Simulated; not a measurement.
**Fe2Ni and its competing phases**

The calculation used DFT PBE, scalar-relativistic, plane waves, PAW. Settings: cutoff 420 eV, Γ-centred meshes spaced at most about 0.3 Å⁻¹, and about 0.25 Å⁻¹ or finer for metals (2π included), Gaussian smearing. Spin is collinear.

The zero of energy is the elements' standard structures at the same level; no fitted shifts are applied.

All energies are static (0 K, no zero-point motion). The magnetic state reached may not be the lowest.

The competitors are the elements and 4 reference phases of this chemical system (from databases or known types: Fe2Ni, Fe3Ni, FeNi, FeNi3), relaxed at the same level; other known phases may be missing.

The candidate was reached from: random cell.

```cif
data_structure
_symmetry_space_group_name_H-M 'Immm'
_symmetry_Int_Tables_number 71
_cell_length_a 2.4316
_cell_length_b 4.2020
_cell_length_c 7.0273
_cell_angle_alpha 90.000
_cell_angle_beta 90.000
_cell_angle_gamma 90.000
_cell_volume 71.80
loop_
_atom_site_label
_atom_site_type_symbol
_atom_site_symmetry_multiplicity
_atom_site_Wyckoff_symbol
_atom_site_fract_x
_atom_site_fract_y
_atom_site_fract_z
_atom_site_occupancy
Fe1 Fe 4 j 0.00000 0.50000 0.81743 1
Ni1 Ni 2 a 0.00000 0.00000 0.00000 1
```

Q: Into what would it decompose?

A: Its formation energy is 0.216 eV/atom. The lowest competing mixture at this composition is this:

```json
{"phase": "Fe", "space group": "-", "source": "element", "share of atoms": "0.3333", "ΔE_f (eV/atom)": "-0.0002"}
{"phase": "FeNi", "space group": "P4/mmm (No. 123)", "source": "COD", "share of atoms": "0.6667", "ΔE_f (eV/atom)": "-0.068"}
```

The lowest database cell of Fe (-0.0002) lies slightly below the reference, hence the non-zero entry.

The mixture lies at -0.045 eV/atom, and the candidate lies 0.26 eV/atom above it. The candidate matches no cell in the subsets of the Crystallography Open Database and the Materials Project at hand. The margin is far too high for a likely synthesis. It carries parallel moments up to 2.6 μB.
